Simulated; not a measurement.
A scan (energy against volume; even scaling of the relaxed cell, symmetry kept) gave these values. Computed with PBE (plane waves to 420 eV, PAW, scalar-relativistic).

The bulk modulus at fixed cell shape B₀ (third-order Birch-Murnaghan fit) is 188 GPa and the pressure derivative B₀′ (fit) is 4.5. The equilibrium volume of the fit is 11.10 Å³/atom.

### Question
Of these crystals, all scanned alike, which one is it?
(A) AlCr₂C (MAX-211 type, space group P6_3/mmc)
(B) hypothetical AlP (space group P6_422)
(C) hypothetical ZnSe (space group Pnma)
(D) NiGe (MnP type, space group Pnma)

### Answer
A, AlCr₂C (MAX-211 type, space group P6_3/mmc). The others have, for the bulk modulus at fixed cell shape: ZnSe 41.4 GPa, AlP 91.1 GPa, NiGe 135 GPa

AlCr2C is run without spin polarisation. AlP was placed on the given prototype; in this space group it isn't among the measured cells at hand, so it is a hypothetical phase, unless it forms under other conditions; the measured ambient cells at hand have space group No. 216. All were relaxed with their symmetry unable to fall. NiGe is run without spin polarisation. Relaxed NiGe has the space group of a phase filed in the COD or a table of measured cells, and wasn't matched to it further. The relaxation of AlP began in P3_121 and ended in this group. ZnSe was placed on the given prototype; in this space group it isn't among the measured cells at hand, so it is a hypothetical phase, unless it forms under other conditions; the measured ambient cells at hand have space group No. 186 or 216. With the shape held, the modulus is that of even scaling; a crystal free to change shape is softer.

(A scan under strain: stresses follow from slopes of the energy per volume, elastic moduli from its curvatures.)
